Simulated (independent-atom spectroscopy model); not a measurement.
# Microprobe k-ratios of Bi₂TeO₆

Material: Bi₂TeO₆, density 8.87 g/cm³ (from a DFT-relaxed cell). k-ratios are calculated against notional pure-element standards by Monte Carlo with 8000 tracks; absorption is included, secondary fluorescence is not, and H to Be give no line. Absorption of lines under 1 keV comes from tables that are poor there, so their k-ratios are uncertain by tens of per cent; lines near an edge of the matrix are ill-defined too.

Input settings:

```yaml
task: "epma"
elements: ["Bi", "Te", "O"]
counts: [2, 1, 6]
density: 8.87   # g/cm^3
beam_energy: 10.0   # keV
take_off_angle: 40   # deg
```

Beam 10 keV at normal incidence, take-off angle 40°.

```
 line  mass share (%)  k-ratio  k / mass fraction  escaping fraction  mean depth (nm)
Bi Mα            65.1    0.576               0.88               0.89               99
Te Lα            19.9    0.179               0.90               0.89               86
 O Kα            15.0    0.109               0.73               0.40              120
```

Run: 0.39 s of CPU time on 1 thread of Intel(R) Xeon(R) Processor @ 2.60GHz (shared host), peak memory 0.87 GiB. The time includes the standards where they had not yet been cached.
